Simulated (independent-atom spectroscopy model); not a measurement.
## X-ray reflectivity of LiF / NiO / Si

Calculated: specular X-ray reflectivity by Parratt recursion with Névot-Croce roughness and Henke factors; no beam divergence or background; θ is the grazing angle of incidence, not 2θ. Photon energy 8047.8 eV; layers from the top.

```csv
layer,density (g/cm³),thickness (nm),roughness of its top (nm)
LiF,2.28,22.2,0.36
NiO,5.96,3.6,0.18
Si,2.33,substrate,0.91
```

(θ (°), log₁₀ R): (0.090, 0.00), (0.130, 0.00), (0.170, -0.01), (0.210, -0.01), (0.250, -0.73), (0.290, -0.68), (0.330, -0.77), (0.370, -1.39), (0.410, -1.56), (0.450, -1.31), (0.490, -1.47), (0.530, -1.98), (0.570, -2.15), (0.610, -1.90), (0.650, -1.96), (0.690, -2.37), (0.730, -2.83), (0.770, -2.56), (0.810, -2.47), (0.850, -2.73), (0.890, -3.37), (0.930, -3.49), (0.970, -3.12), (1.010, -3.14), (1.050, -3.51), (1.090, -4.50), (1.130, -4.25), (1.170, -3.74), (1.210, -3.67), (1.250, -3.91), (1.290, -4.66), (1.330, -4.83), (1.370, -4.06), (1.410, -3.88), (1.450, -4.06), (1.490, -4.67), (1.530, -4.75), (1.570, -4.18), (1.610, -4.06), (1.650, -4.27), (1.690, -4.87), (1.730, -4.77), (1.770, -4.35), (1.810, -4.29), (1.850, -4.55), (1.890, -5.14), (1.930, -4.93), (1.970, -4.57), (2.010, -4.54), (2.050, -4.83)

The reflectivity stays below one half from 0.25° on. Away from its ends the grid shows 10 minima deeper than 0.02 in log₁₀ R, and log₁₀ R is -4.8 at 2.05°.
